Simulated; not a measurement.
## Scan of one atom of the cell for Cu3N (ReO3 type, space group Pm-3m)

Cu₃N (ReO3 type, space group Pm-3m)

```yaml
crystal:
  lattice:
    - [3.82697, 0.00000, 0.00000]
    - [0.00000, 3.82697, 0.00000]
    - [0.00000, 0.00000, 3.82697]
  atoms:
    - { symbol: N, position: [0.00000, 0.00000, 0.00000] }
    - { symbol: Cu, position: [0.50000, 0.00000, 0.00000] }
    - { symbol: Cu, position: [0.00000, 0.00000, 0.50000] }
    - { symbol: Cu, position: [0.00000, 0.50000, 0.00000] }
```

In each cell atom 4 (Cu, nearest neighbour N at 1.913 Å; its periodic images, 3.8 Å or more away, move with it) moves by s·(0.577, 0.577, 0.577) (along Cartesian [111]), the rest being held.

All values below come from PBE (plane waves to 420 eV, PAW, scalar-relativistic). k mesh 7×7×7 (Γ-centred), Fermi-Dirac smearing 0.05 eV. The energy includes the smearing's −TS. Compression counts positive. F∥ is the force on the atom along that direction. F⊥ is the part of the force across the line. Cu3N is run without spin polarisation. Cu3N was relaxed with its symmetry unable to fall. The zero of ΔE is the undisplaced structure.

```
s (Å)   ΔE (meV/cell)  |F⊥| (eV/Å)  F∥ (eV/Å)  P (GPa)
------  -------------  -----------  ---------  -------
-0.380            574        3.629      3.094      5.1
-0.304            364        2.768      2.439      3.2
-0.228            203        1.994      1.802      1.8
-0.152             90        1.289      1.186      0.8
-0.076             22        0.632      0.588      0.2
0.000               0        0.000      0.000     -0.1
0.076              22        0.632     -0.588      0.2
0.152              90        1.289     -1.186      0.8
0.228             203        1.994     -1.802      1.8
0.304             364        2.768     -2.439      3.2
0.380             574        3.629     -3.094      5.1
```

What the scan shows:

* **Energy at s = 0.380 Å**: 574 meV/cell
* **Force along the line at s = -0.380 Å**: 3.09 eV/Å
* **Symmetry of the curve**: even: the same for both signs
* **Shape of the curve**: a single well with its minimum at or next to zero displacement
* **Force constant k = d²E/ds² at s = 0 (finite differences)**: 7.71 eV/Å²
* **Harmonic estimate at the end of the scan**: ½ks² = 557 meV/cell against the computed 574 meV/cell, so the well is close to harmonic there

(For displaced atoms, the force is minus the slope of the energy, and its curvature is a force constant, which sets phonon frequencies.)
